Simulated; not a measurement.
# ReS$_{2}$ in the program, settings compared

Launch command:

```bash
dft run input.yaml --threads 1 --pin off --max-ram 2560MiB --backend cpu --events-out ev --progress --plain --runs-dir out
```

The input file (plane waves):

```yaml
crystal:
  lattice:
    - [0.0, 3.660615, 3.660615]
    - [3.660615, 0.0, 3.660615]
    - [3.660615, 3.660615, 0.0]
  atoms:
    - { symbol: Re, position: [0.0, 0.0, 0.0] }
    - { symbol: Re, position: [0.25, 0.25, 0.25] }
    - { symbol: S, position: [0.625, 0.625, 0.625] }
    - { symbol: S, position: [0.125, 0.625, 0.625] }
    - { symbol: S, position: [0.625, 0.625, 0.125] }
    - { symbol: S, position: [0.625, 0.125, 0.625] }
  symmetry: { tolerance: 0.0003 }
kpoints:
  mp_grid: { grid: [4, 4, 4], shift: [0, 0, 0] }
magnetization:
  spin_polarized: false
scf:
  occupations: { method: fermi_dirac }
hamiltonian:
  pseudopotentials: { kind: paw }
  xc: r2scan
basis:
  ecutwfc: 500
output:
  forces: true
  stress: true
  eigenvalues: true
relax:
  max_steps: 40
  cell: {}
```

Origin of the cell: a known structure type with other elements, at an estimated volume, so it need not be a known compound.

The smearing width isn't typed, so it takes its default of 0.1 eV.

Output of this run (shortened):

```
Pseudopotentials: kind: paw
Pseudopotential: Re, paw, valence charge 15, recommended cutoff 500 eV (meta_gga), Re.paw
Pseudopotential: S, paw, valence charge 6, recommended cutoff 500 eV (meta_gga), S.paw
Functional definition: r2SCAN
  exchange = r2scan_x(k0 = k0, k1 = k1, a1 = a1)
  correlation = r2scan_c
Crystal: 6 atoms, lattice volume = 98.105 Å³
Basis set: ecut = 500 eV, 2445 PW (Γ), exchange–correlation on 160×160×160 points (64 copies of the dense FFT grid, shifted against one another)
Bands: 33, of which v1, the nominal top of the filled ones, is band 27 counted from 1 (26 counted from 0)
Symmetry: 48 space group operations
Space group: Fd-3m (ITA 227), of the structure as read, at distance tolerance 1.4e-3 Å
[… 7 lines left out …]
Initial density: superposition of atomic densities (neutral atoms: chi_scale 0, normalization atom), corrected by the library's trained network
Functional: x = r2scan, c = r2scan; τ floored in thin density (d = 2e-4 eV/Å³)
SCF iter   1: F=—  HF=-25371.894255 eV  Δρ=8.32e-3  dr2=6.37e-2  dr2_τ=5.54e-2
SCF iter   2: F=—  HF=-25371.991637 eV  Δρ=7.21e-3  dr2=1.13e-1  dr2_τ=1.09e-2
SCF iter   3: F=—  HF=-25371.986534 eV  Δρ=3.92e-3  dr2=1.23e-2  dr2_τ=1.40e-3
SCF iter   4: F=—  HF=-25371.990507 eV  Δρ=1.88e-3  dr2=4.54e-3  dr2_τ=2.28e-4
SCF iter   5: F=—  HF=-25371.991196 eV  Δρ=3.43e-4  dr2=7.40e-5  dr2_τ=3.81e-6
SCF iter   6: F=—  HF=-25371.991272 eV  Δρ=4.29e-5  dr2=1.41e-6  dr2_τ=7.62e-8
SCF iter   7: F=—  HF=-25371.991273 eV  Δρ=1.38e-5  dr2=3.21e-7  dr2_τ=1.99e-8
SCF iter   8: F=-25371.991273 eV  HF=-25371.991273 eV  Δρ=2.52e-6  dr2=7.86e-9  dr2_τ=3.53e-10
relax step   1: F+E_penalty+E_count = -25371.991273 eV  Δ(F+E_penalty+E_count) = +0.000e0 eV  max|allowed force component| = 2.776e-17 eV/Å  Δτ_max = 0.0000 Å  P = -12.733 GPa  Ω = 98.105 Å³ […]
relax step   2: F+E_penalty+E_count = -25372.504818 eV  Δ(F+E_penalty+E_count) = -5.135e-1 eV  max|allowed force component| = 1.503e-16 eV/Å  Δτ_max = 0.0000 Å  P = +2.205 GPa  Ω = 85.034 Å³ […]
relax step   3: F+E_penalty+E_count = -25372.513294 eV  Δ(F+E_penalty+E_count) = -8.477e-3 eV  max|allowed force component| = 1.573e-16 eV/Å  Δτ_max = 0.0000 Å  P = -0.479 GPa  Ω = 86.739 Å³ […]
relax step   4: F+E_penalty+E_count = -25372.513855 eV  Δ(F+E_penalty+E_count) = -5.603e-4 eV  max|allowed force component| = 1.326e-16 eV/Å  Δτ_max = 0.0000 Å  P = -0.013 GPa  Ω = 86.430 Å³ […]
relax step   5: F+E_penalty+E_count = -25372.511073 eV  Δ(F+E_penalty+E_count) = +2.781e-3 eV  max|allowed force component| = 1.449e-16 eV/Å  Δτ_max = 0.0000 Å  P = -0.019 GPa  Ω = 86.430 Å³  stress off target by 1.92e-2 GPa […]
SCF 5 converged in 7 iterations: F = -25372.511073 eV  dr2 = 4.42e-12
basis re-selected at this cell: Δ(F+E_penalty+E_count) = +2.781e-3 eV, ΔP = -0.006 GPa vs the last step (what re-selecting the basis moved, of the pressure what is left beyond the Pulay corre […]
SCF converged after 7 iterations
Free energy (F): -25372.511073 eV
Harris-Foulkes:  -25372.511073 eV  (|F-HF|=1.46e-11)
Internal energy: -25372.265564 eV  (E = F + TS)
E sigma→0 (E₀):  -25372.388319 eV
Entropy (-TS):   -0.245509 eV (-40.918 meV/atom)
Fermi energy:    16.239317 eV
--- Per-component energies (eV) ---
  E_band       = -222.770584
  E_kinetic    = 1502.362922
  E_local      = -2342.316577  (includes V_loc(G=0)·N_el)
  E_nonlocal   = 227.096559
  E_hartree    = 846.177014
  E_xc         = -1132.407100
  E_vxc        = -1051.017194  (∫ρ·V_xc dr)
  E_paw        = -19817.850962  (= ΣΔE_a)
  E_vpaw       = -305.327770  (= ΣTr[D̂ρ^β])
  E_aug_tail   = -0.000069  (compensation charges beyond the density's cutoff)
  E_vtau       = 54.077439  (kinetic-family band-sum trace: ∫τ·v_τ [+ j·A + Jᵃ·Aᵃ] dr)
  E_ewald      = -4653.946542
  E_core_change = -1.380808  (= ΣΔE_core)
  E_smearing   = -0.245509  (= −TS)
  Σ components = -25372.511073   (vs F -25372.511073, Δ=0.00e0)
--- Forces (eV/Å), atoms counted from 1 ---
  atom   1  Re    -0.000000    -0.000000    -0.000000
  atom   2  Re     0.000000     0.000000     0.000000
  atom   3  S      0.000000    -0.000000    -0.000000
  atom   4  S      0.000000     0.000000    -0.000000
  atom   5  S      0.000000    -0.000000    -0.000000
  atom   6  S      0.000000    -0.000000     0.000000
  max |Σ_I F_I| component: 7.40e-17 eV/Å
--- Stress (GPa, compression-positive) ---
       -0.019177       0.000000       0.000000
        0.000000      -0.019177       0.000000
        0.000000       0.000000      -0.019177
  P = ⅓ Tr σ = -0.0192 GPa (-0.192 kbar)
--- Relaxed structure (4 steps of the walk, 4 accepted, 1 SCFs on fresh bases) ---
  F+E_penalty+E_count = -25372.511073 eV   max|allowed force component| = 1.449e-16 eV/Å   (the final SCF, on the basis selected at the relaxed cell)
  cell:  # Å, volume = 86.4297 Å³
    - [0.0, 3.509224, 3.509224]
    - [3.509224, 0.0, 3.509224]
    - [3.509224, 3.509224, 0.0]
  atoms:
    - { symbol: Re, position: [0.0, 0.0, 0.0] }
    - { symbol: Re, position: [0.25, 0.25, 0.25] }
    - { symbol: S, position: [0.625000, 0.625000, 0.625000] }
    - { symbol: S, position: [0.125, 0.625000, 0.625000] }
    - { symbol: S, position: [0.625000, 0.625000, 0.125] }
    - { symbol: S, position: [0.625000, 0.125, 0.625000] }
```

The same input was run again with these changes:

1. `scf.mixing.algorithm` default → msr1; `scf.mixing.beta` default → 0.5; `scf.mixing.ndim` default → 16
2. `kpoints.mp_grid.shift` [0, 0, 0] → [0.5, 0.5, 0.5]
3. `basis.ecutwfc` 500 → "29.4 Ry"
4. `scf.eigensolver.kind` default → davidson; `basis.ecutrho_ratio` default → 4

| run | end | SCF iterations | volume (Å³/atom) | max force component (eV/Å) | moment (μB) | ΔE(σ→0) (meV/atom) |
| --- | --- | --- | --- | --- | --- | --- |
| base | converged | 34 | 14.40 | 0.000 | – | 0 |
| 1 | converged | 35 | 14.40 | 0.000 | – | 0.00 |
| 2 | converged | 140 | 17.99 | 0.001 | – | -932.73 |
| 3 | converged | 33 | 14.40 | 0.000 | – | 1.78 |
| 4 | converged | 41 | 14.40 | 0.000 | – | 0.00 |

Energies are compared only where functional, datasets, charge and starting cell are the same.

Run 2 relaxed to another structure than the base run, so its differences aren't those of the setting alone.

Caveats of the base run: no moments, though an odd count or open d shells may carry them; no spin-orbit coupling, though heavy elements are present; the k mesh is coarse if the cell is a metal; the relaxation held the start's symmetry, so the end may be a saddle point.

Run 2: the k mesh keeps only part of the crystal's symmetry.
Run 3: the cutoff lies below the datasets' advice.

The base run ran for 22 s on 1 thread of Arm Neoverse V2, on a shared host, peak memory 0.62 GiB, from the program's own first density.
